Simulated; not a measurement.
Input file for the unnamed code:

Unnamed-code input:
```yaml
crystal:
  lattice:
    - [3.9801543457, 0.0, 0.0]
    - [0.0, 3.9801543457, 0.0]
    - [0.0, 0.0, 3.9801543457]
  atoms:
    - { symbol: Tl, position: [0.0, 0.0, 0.0] }
    - { symbol: Br, position: [0.5, 0.5, 0.5] }
kpoints:
  mp_grid: { grid: [7, 7, 7] }
  band_path:
    path:
      - [[0.0, 0.0, 0.0], [0.0, 0.5, 0.0], [0.5, 0.5, 0.0], [0.0, 0.0, 0.0], [0.5, 0.5, 0.5], [0.0, 0.5, 0.0]]  # Γ-X-M-Γ-R-X
      - [[0.5, 0.5, 0.5], [0.5, 0.5, 0.0]]  # R-M
      - [VBM, CBM]
    npoints: 18
basis: { xc_grid: 2 }
hamiltonian:
  xc: pbe
  dispersion: d3bj
  pseudopotentials: { kind: paw }
scf:
  n_extra_bands: 8
  convergence: { dr2_threshold: 0.0000000001 }
  occupations: { method: fixed }
checkpoint: { write: static.run }
output:
  forces: true
  stress: true
  eigenvalues: true
  cutoff_correction: 700 eV
  dos:
    e_range: [-15.0, 12.0]
    de: 0.05
    nscf_kmesh: { grid: [11, 11, 11] }
    projected: { site_lists: { cell: [Br, Tl] } }
```

Output (shortened):

```
Pseudopotentials: kind: paw
Pseudopotential: Tl, paw, valence charge 13
Pseudopotential: Br, paw, valence charge 7
Functional definition: PBE
Crystal: 2 atoms, lattice volume = 63.052 Å³
Basis set: ecut = 420 eV, 1237 PW (Γ), exchange–correlation on 54×54×54 points (8 copies of the dense FFT grid, shifted against one another)
Bands: 18, of which v1, the nominal top of the filled ones, is band 10 counted from 1 (9 counted from 0)
Symmetry: 48 space group operations
Space group: Pm-3m (ITA 221), of the structure as read, at distance tolerance 4.0e-5 Å
k-points: 20 of 343
Initial wavefunctions: pseudopotential atomic-orbital guess
Eigensolver: davidson
Functional: x = pbe(κ = 0.804, μ = 0.2195149727645171), c = pbe(β = 0.06672455060314922)
SCF iter   1: F=—  HF=-14229.542673 eV  |F-HF|=—  |Δ(HF+E_count)|=         —  Δρ=5.31e-4  dr2=2.62e-4  ethr=1.77e-3  ⟨swp⟩=5.1  Hψ=1540  notcnv=0  defer=114
all-band conjugate gradients solve this SCF's bands
preconditioner: auto → Resta (q_TF=auto, 2.253 Å⁻¹)
SCF iter   2: F=—  HF=-14229.542294 eV  |F-HF|=—  |Δ(HF+E_count)|=   3.79e-4  Δρ=6.70e-4  dr2=6.02e-4  ethr=1.31e-6  ⟨swp⟩=3.0  Hψ=912  notcnv=0  defer=117
SCF iter   3: F=—  HF=-14229.542205 eV  |F-HF|=—  |Δ(HF+E_count)|=   8.90e-5  Δρ=4.67e-4  dr2=2.95e-4  ethr=1.31e-6  ⟨swp⟩=1.0  Hψ=300  notcnv=0  defer=113
SCF iter   4: F=—  HF=-14229.542148 eV  |F-HF|=—  |Δ(HF+E_count)|=   5.61e-5  Δρ=3.59e-4  dr2=1.68e-4  ethr=1.31e-6  ⟨swp⟩=1.0  Hψ=300  notcnv=0  defer=86
SCF iter   5: F=—  HF=-14229.542129 eV  |F-HF|=—  |Δ(HF+E_count)|=   1.89e-5  Δρ=1.16e-4  dr2=7.45e-6  ethr=8.39e-7  ⟨swp⟩=2.0  Hψ=358  notcnv=0  defer=76
SCF iter   6: F=—  HF=-14229.542146 eV  |F-HF|=—  |Δ(HF+E_count)|=   1.68e-5  Δρ=3.34e-5  dr2=7.66e-7  ethr=3.73e-8  ⟨swp⟩=2.1  Hψ=495  notcnv=0  defer=66
SCF iter   7: F=—  HF=-14229.542146 eV  |F-HF|=—  |Δ(HF+E_count)|=   3.41e-7  Δρ=2.65e-5  dr2=9.30e-7  ethr=3.83e-9  ⟨swp⟩=2.0  Hψ=497  notcnv=0  defer=60
SCF iter   8: F=—  HF=-14229.542146 eV  |F-HF|=—  |Δ(HF+E_count)|=   1.36e-7  Δρ=3.05e-5  dr2=1.24e-6  ethr=3.83e-9  ⟨swp⟩=1.0  Hψ=300  notcnv=0  defer=60
SCF iter  11: F=-14229.542146 eV  HF=-14229.542146 eV  |F-HF|=0.00e0  |Δ(HF+E_count)|=  1.16e-10  Δρ=9.64e-8  dr2=3.10e-12  ethr=1.00e-12  ⟨swp⟩=11.8  Hψ=2165  notcnv=0
SCF 1 converged in 11 iterations: F = -14229.542146 eV  dr2 = 3.10e-12
NSCF: frozen V_eff on 20 k-points
NSCF: frozen V_eff on 20 k-points
NSCF: frozen V_eff on 20 k-points
NSCF: frozen V_eff on 11 k-points
NSCF: frozen V_eff on 8 k-points
NSCF: frozen V_eff on 20 k-points
NSCF: frozen V_eff on 2 k-points
NSCF: frozen V_eff on 7 k-points
NSCF: frozen V_eff on 5 k-points
NSCF: frozen V_eff on 5 k-points
NSCF: frozen V_eff on 129 k-points
NSCF: frozen V_eff on 56 k-points
SCF converged after 11 iterations
Free energy (F): -14229.542146 eV
Harris-Foulkes:  -14229.542146 eV  (|F-HF|=0.00e0)
Internal energy: -14229.542146 eV  (E = F + TS)
E sigma→0 (E₀):  -14229.542146 eV
Estimated correction to a cutoff of 700 eV: -0.002039 eV
Fermi energy:    4.990330 eV
--- Per-component energies (eV) ---
  E_band       = -41.584984
  E_kinetic    = 464.726303
  E_local      = -1221.646291  (includes V_loc(G=0)·N_el)
  E_nonlocal   = 388.123753
  E_hartree    = 426.850256
  E_xc         = -495.609366
  E_vxc        = -245.780704  (∫ρ·V_xc dr)
  E_paw        = -12408.541762  (= ΣΔE_a)
  E_vpaw       = -280.708611  (= ΣTr[D̂ρ^β])
  E_aug_tail   = 0.000033  (compensation charges beyond the density's cutoff)
  E_ewald      = -1382.897000
  E_disp       = -0.548072  (pairwise vdW)
  E_smearing   =  0.000000  (= −TS)
  E_closure    =  0.000000  (closes the sum)
  Σ components = -14229.542146   (vs F -14229.542146, Δ=0.00e0)
  [band-id]    e_kinetic+e_local+e_nonlocal+2·e_hartree+e_vxc+e_vpaw+e_augmentation_tail = -41.585004   (vs E_band -41.584984, Δ=-2.03e-5)
--- Forces (eV/Å), atoms counted from 1 ---
  atom   1  Tl     0.00000000     0.00000000     0.00000000
  atom   2  Br     0.00000000     0.00000000     0.00000000
  max |Σ_I F_I| component: 0.0 eV/Å
--- Stress (GPa, compression-positive) ---
       -0.003531       0.000000       0.000000
        0.000000      -0.003531       0.000000
        0.000000       0.000000      -0.003531
  P = ⅓ Tr σ = -0.0035 GPa (-0.035 kbar)
  The stress holds the Pulay correction. Without it, at fixed plane waves, as pw.x and ABINIT print it: P = -0.0283 GPa
  The stress includes an estimate of the error left by incomplete SCF convergence (largest component 0.0000 GPa).
--- Band table (eV; the first three rows and the last of 20) ---
  k-point 0: bands = ["-8.5867", "-4.9600", "-4.9600", "-4.7838", "-4.7838", "-4.7838", "0.5090", "3.8454", "3.8454", "3.8454", "12.1613", "12.1613", "12.3791", "12.3791", "12.3791", "16.3209", "18.6125", "18.6125"]
  k-point 1: bands = ["-8.5445", "-4.9581", "-4.9351", "-4.7953", "-4.7953", "-4.7827", "0.3351", "3.9313", "3.9313", "3.9602", "10.6785", "12.0982", "12.0982", "12.2879", "13.4174", "17.4102", "18.3135", "18.3135"]
  k-point 2: bands = ["-8.4459", "-4.9537", "-4.8807", "-4.8208", "-4.8208", "-4.7805", "-0.0455", "4.1370", "4.1370", "4.3603", "8.7716", "11.4766", "11.4766", "12.6431", "15.2439", "16.8345", "18.4941", "18.4941"]
  k-point 19: bands = ["-8.0784", "-4.9103", "-4.9103", "-4.8895", "-4.7407", "-4.7407", "2.1125", "3.1799", "3.2070", "3.2070", "7.5352", "7.5352", "8.0503", "17.0136", "17.5089", "17.5089", "21.5550", "21.9715"]
  band table: 18 of 18 bands, residual norms ≤ 1.0e-3 eV
```

Cost: roughly 13 core-seconds on shared cores.

The cell was relaxed with PBE+D3(BJ) under the symmetry of its start; phonons on a q-mesh show no instability. Scalar-relativistic: spin–orbit coupling is off unless named, which matters more the heavier the elements.

Potentials: the later of the program's two PAW sets.

The unnamed code is a plane-wave DFT program.
